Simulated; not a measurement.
Ta2GeB2:
```
Ta2GeB2
1.0
    3.17392     0.00000     0.00000
   -1.58696     2.74869     0.00000
    0.00000     0.00000     6.99366
Ta Ge B
2 1 2
Cartesian
  0.00000   1.83246   5.04612
  0.00000   1.83246   1.94754
  0.00000   0.00000   0.00000
  0.00000   0.00000   3.49683
  1.58696   0.91623   3.49683
```

Relaxed with r²SCAN.

Problem. Give the Bader charges and basin volumes of the independent atoms, r²SCAN in a plane-wave PAW code.

Solution. 

```tsv
atom	Bader charge (e)	Bader volume (Å³)
Ta1	+1.28	13.1
Ge3	-0.89	18.1
B4	-0.83	8.2
B5	-0.85	8.4
```

Space group P-6m2. The start of the workflow was typed in or built on a structure type; neither database checked (COD, Materials Project) lists it. Whether it is the stable phase at ambient conditions was not checked. The cell was relaxed with r²SCAN under the symmetry of its start; its stability against distortions is not shown here. The run is not spin-polarised. Spin–orbit coupling is left out wherever it is not named.

Potentials: the earlier of the program's two PAW sets. The files were generated under PBE; for other functionals the program regenerates the frozen cores, and for LDA and PBEsol the local potential too.
